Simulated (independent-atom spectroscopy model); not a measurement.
Data sheet for YbClO from an independent-atom model

Density 6.17 g/cm³ (from a DFT-relaxed cell); formula mass 224 g/mol; mass fractions Yb 77.1 %, Cl 15.8 %, O 7.1 %.

**Electron-excited X-ray lines.** Simulated for a thin foil from relativistic binary-encounter-Bethe cross sections with tabulated yields, Coster-Kronig feeding and branching; no absorption or detector response. Only a fixed set of main lines is modelled (Kα, Kβ; from Sc Lℓ, Lη, Lα, Lβ1-4,6,15, Lγ1-3; from Gd Mα and Mβ, which are rough), and Siegbahn partners within 80 eV are merged at their weighted mean. Lines under 0.5 % are left out.

Conditions: 200 keV beam, spectrum up to 20 keV.

```csv
energy (keV),assignment,relative intensity
0.525,"O Kα1,2",30.7
1.522,"Yb Mα1,2",100.0
1.570,Yb Mβ,25.9
2.622,"Cl Kα1,2",57.4
2.816,"Cl Kβ1,3",4.6
6.545,Yb Lℓ,2.7
7.411,"Yb Lα1,2",59.9
7.580,Yb Lη,0.67
8.313,Yb Lβ4,4.9
8.402,Yb Lβ1,25.1
8.456,Yb Lβ6,0.63
8.537,Yb Lβ3,6.5
8.757,"Yb Lβ2,15",10.2
9.780,Yb Lγ1,4.5
10.121,"Yb Lγ2,3",2.8
```

**X-ray fluorescence.** Calculated with the Sherman equation for a thick sample under monochromatic light: primary fluorescence only, ideal detector. Only a fixed set of main lines is modelled (Kα, Kβ; from Sc Lℓ, Lη, Lα, Lβ1-4,6,15, Lγ1-3; from Gd Mα and Mβ, which are rough), and Siegbahn partners within 80 eV are merged at their weighted mean. Lines under 1 keV or 0.3 % are left out.

Conditions: 17.479 keV photons, incidence 45°, take-off 45° from the surface.

```
energy (keV)  assignment  relative intensity  depth (μm)
       1.522    Yb Mα1,2                 2.8        0.86
       1.570       Yb Mβ                0.34        0.37
       2.622    Cl Kα1,2                0.37        0.62
       6.545       Yb Lℓ                 3.5         4.1
       7.411    Yb Lα1,2               100.0         5.2
       7.580       Yb Lη                 1.7         5.4
       8.313      Yb Lβ4                13.7         6.4
       8.402      Yb Lβ1                75.3         6.5
       8.456      Yb Lβ6                 1.3         6.5
       8.537      Yb Lβ3                18.9         6.6
       8.757   Yb Lβ2,15                22.7         6.9
       9.780      Yb Lγ1                 9.7         4.7
      10.121    Yb Lγ2,3                 4.8         3.9
```

The depth is the 1/e sampling depth of each line in this geometry.

**Electron mean free paths.** Calculated: TPP-2M for λ, Dirac partial waves of free atoms for elastic scattering, and the effective attenuation length L = λ(1 − 0.738 ω), ω being the single-scattering albedo. The TPP-2M gap parameter is set to 0, which shortens the paths if the solid is an insulator. Both formulas are extrapolated above 2 keV.

TPP-2M valence count per formula unit: 21; free-electron plasmon energy 21.9 eV.

```
energy (eV)  inelastic λ (nm)  elastic (nm)  transport (nm)  albedo  attenuation length (nm)
        178             0.610         0.485            1.85   0.248                    0.498
        300             0.814         0.652            2.62   0.237                    0.672
        500              1.14         0.860            3.63   0.239                    0.937
       1000              1.88          1.26            6.67   0.220                     1.57
       1200              2.16          1.40            8.16   0.209                     1.83
       1400              2.43          1.54            9.66   0.201                     2.07
       3000              4.46          2.44            24.8   0.153                     3.96
       9690              11.8          5.18             130   0.083                     11.1
```
